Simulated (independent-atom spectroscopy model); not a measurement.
**Ion backscattering of LuNi₂B₂C**

Material: LuNi₂B₂C, density 8.545 g/cm³ (from a DFT-relaxed cell). Calculated for a thin film: kinematic factor at the mean atomic weight, Rutherford cross section in the laboratory frame with L'Ecuyer screening, area = atoms × cross section. Energy loss, isotope splitting and nuclear resonances are left out, resolution is ideal, and atoms about as light as the ion give no peak.

Input settings:

```yaml
task: "rbs"
elements: ["Lu", "Ni", "B", "C"]
counts: [1, 2, 2, 1]
density: 8.545   # g/cm^3
ion: "He"
ion_energy: 2.0   # MeV
scattering_angle: 165   # deg
```

Conditions: 2 MeV ⁴He ions, scattering angle 165°.

| energy (keV) | assignment | relative intensity | kinematic factor | cross section (b/sr) |
| --- | --- | --- | --- | --- |
| 433 | B | 0.76 | 0.2166 | 0.0252 |
| 512 | C | 0.58 | 0.2559 | 0.0384 |
| 1529 | Ni | 31.2 | 0.7645 | 1.04 |
| 1828 | Lu | 100.0 | 0.9140 | 6.65 |
